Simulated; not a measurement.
With PBEsol in a plane-wave PAW code, AlCo in the orthorhombic phase (Cmcm; Al on 4c, Co on 4c) relaxes to a = 2.665 Å, b = 9.204 Å, c = 3.921 Å. Its formation energy from the elements is -0.28 eV/atom, with no fitted shifts.

Electronic character: metallic (no gap). The magnetic state found is ferromagnetic. The net moment is 0.19 μB per atom.

The start of the workflow was typed in or built on a structure type; neither database checked (COD, Materials Project) lists it. Its standing as an ambient phase is unchecked. The cell was relaxed with PBEsol under the symmetry of its start; whether a distortion lowers the energy is not shown. Magnetic state: ferromagnetic, the only order run, not a proven ground state. Axis ratios of metals converge slowly with the k-mesh, so a and c are less sure than the volume. The references are the lowest solids computed at this level, not always the standard phases.

Potentials: the earlier of the program's two PAW sets. The files were generated under PBE; for other functionals the program regenerates the frozen cores, and for LDA and PBEsol the local potential too.
